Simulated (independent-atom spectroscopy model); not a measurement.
**Microprobe k-ratios of LaCo₂As₂**

Material: LaCo₂As₂, density 7.859 g/cm³ (from a DFT-relaxed cell). Simulated microprobe data: single-scattering Monte Carlo (8000 tracks, Dirac elastic cross sections, Joy-Luo stopping), k-ratios against notional pure-element standards, absorption on the way out, no fluorescence or Coster-Kronig feeding. H to Be give no line.

Beam 15 keV at normal incidence, take-off angle 40°.

| line | mass share (%) | k-ratio | k / mass fraction | escaping fraction | mean depth (nm) |
| --- | --- | --- | --- | --- | --- |
| La Lα | 34.2 | 0.310 | 0.91 | 0.94 | 190 |
| Co Kα | 29.0 | 0.306 | 1.06 | 0.96 | 160 |
| As Lα | 36.9 | 0.199 | 0.54 | 0.39 | 230 |

Run: 0.62 s of CPU time on 1 thread of Intel(R) Xeon(R) Processor @ 2.60GHz (shared host), peak memory 0.87 GiB. The time includes the standards where they had not yet been cached.
